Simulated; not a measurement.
Cs₂ZrAg₃F₁₂:
```yaml
crystal:
  lattice:
    - [3.77774, 2.18108, 7.17785]
    - [-3.77774, 2.18108, 7.17785]
    - [0.00000, -4.36215, 7.17785]
  atoms:
    - { symbol: Cs, position: [0.88805, 0.88805, 0.88805] }
    - { symbol: Cs, position: [0.11195, 0.11195, 0.11195] }
    - { symbol: Zr, position: [0.50000, 0.50000, 0.50000] }
    - { symbol: Ag, position: [0.00000, 0.50000, 0.50000] }
    - { symbol: Ag, position: [0.50000, 0.00000, 0.50000] }
    - { symbol: Ag, position: [0.50000, 0.50000, 0.00000] }
    - { symbol: F, position: [0.42344, 0.42344, 0.80829] }
    - { symbol: F, position: [0.57656, 0.57656, 0.19171] }
    - { symbol: F, position: [0.80829, 0.42344, 0.42344] }
    - { symbol: F, position: [0.19171, 0.57656, 0.57656] }
    - { symbol: F, position: [0.42344, 0.80829, 0.42344] }
    - { symbol: F, position: [0.57656, 0.19171, 0.57656] }
    - { symbol: F, position: [0.57170, 0.17422, 0.17422] }
    - { symbol: F, position: [0.42830, 0.82578, 0.82578] }
    - { symbol: F, position: [0.17422, 0.57170, 0.17422] }
    - { symbol: F, position: [0.82578, 0.42830, 0.82578] }
    - { symbol: F, position: [0.17422, 0.17422, 0.57170] }
    - { symbol: F, position: [0.82578, 0.82578, 0.42830] }
```

Relaxed with r²SCAN. Special points in fractions of this cell's reciprocal vectors: Γ (0.000, 0.000, 0.000); T (0.500, 0.500, 0.500); H2 (0.772, 0.228, 0.500); H0 (0.500, -0.228, 0.228); L (0.500, 0.000, 0.000); S0 (0.364, -0.364, 0.000); S2 (0.636, 0.000, 0.364); F (0.500, 0.000, 0.500).

### Question
List the band energies nearest the Fermi level at these points for plane-wave PAW r²SCAN without spin polarisation.

### Answer
In eV from the Fermi level; about four levels below and three above (degenerate sets whole), none deeper than 8.9 eV; points with the same levels are listed once.

| k | below | above |
|---|---|---|
| Γ | -1.05 -1.05 -0.21 -0.21 | 1.13 4.12 5.18 |
| T | -0.98 -0.98 -0.21 -0.21 | 1.13 4.85 5.15 |
| H2 | -1.17 -1.05 -1.01 -0.29 | 0.15 0.49 5.18 |
| L | -1.21 -1.06 -1.04 -0.28 | 0.09 0.55 5.18 |
| S0 | -1.20 -1.05 -1.01 -0.29 | 0.24 0.38 5.18 |
| F | -1.18 -1.02 -1.01 -0.26 | 0.09 0.56 5.17 |

Space group R-3m. The compound is hypothetical here: Ag was put on the Cu sites of the Cs₂ZrCu₃F₁₂ structure type, and neither database checked (COD, Materials Project) lists it. The cell was relaxed with r²SCAN under the symmetry of its start; whether a distortion lowers the energy is not shown. The run is not spin-polarised. With an odd number of electrons in the cell and no spin polarisation, the count alone makes it a metal. Ag(II) is d⁹ and can carry a local moment; a magnetic state, not tried here, may lie lower and open a gap. Scalar-relativistic: spin–orbit coupling is off unless named, which matters more the heavier the elements.

Potentials: the later of the program's two PAW sets.
